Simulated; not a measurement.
Total density of states per atom from the unnamed program at the r²SCAN+D4 level (PAW), in 0.25 eV bins, energy from the valence-band maximum:

(E (eV), states/eV/atom): (-7.85, 0.01); (-7.60, 0.00); (-7.35, 0.00); (-7.10, 0.00); (-6.85, 0.00); (-6.60, 0.00); (-6.35, 0.00); (-6.10, 0.00); (-5.85, 0.00); (-5.60, 0.00); (-5.35, 0.00); (-5.10, 0.04); (-4.85, 0.35); (-4.60, 0.46); (-4.35, 0.37); (-4.10, 0.46); (-3.85, 0.74); (-3.60, 0.83); (-3.35, 0.94); (-3.10, 1.01); (-2.85, 0.83); (-2.60, 1.12); (-2.35, 0.82); (-2.10, 0.69); (-1.85, 0.58); (-1.60, 0.72); (-1.35, 0.87); (-1.10, 0.96); (-0.85, 1.23); (-0.60, 0.98); (-0.35, 0.36); (-0.10, 0.04); (0.15, 0.00); (0.40, 0.00); (0.65, 0.00); (0.90, 0.03); (1.15, 0.23); (1.40, 0.87); (1.65, 1.03); (1.90, 1.10); (2.15, 0.79); (2.40, 0.68); (2.65, 0.61); (2.90, 0.44); (3.15, 0.69); (3.40, 0.64); (3.65, 0.74); (3.90, 0.57); (4.15, 0.75); (4.40, 0.52); (4.65, 0.54); (4.90, 0.47); (5.15, 0.30); (5.40, 0.41)

Problem. Which of these materials gives this?
(A) Bi2Te3, R-3m (Bi on 6c, Te on 3a, Te on 6c)
(B) CoCl2, R-3m (Co on 3a, Cl on 6c)
(C) Pb, R-3m (Pb on 6c)
(D) BiPbClO2, Cmcm (Bi on 4c, Pb on 4c, Cl on 4c, O on 8e)

Solution. A, Bi2Te3, R-3m (Bi on 6c, Te on 3a, Te on 6c). Top 1 eV of the valence band: Te 5p 88 %, Bi 6s 6 %. Bottom 1 eV of the conduction band: Bi 6p 59 %, Te 5p 30 %, Te 5s 6 %. Projections are on Löwdin-orthogonalised atomic valence shells; empty p or d shells of many metals are not among them.

The r²SCAN+D4 relaxation kept the symmetry of its start. Scalar-relativistic: spin–orbit coupling is off unless named, which matters more the heavier the elements.

Potentials: the later of the program's two PAW sets.
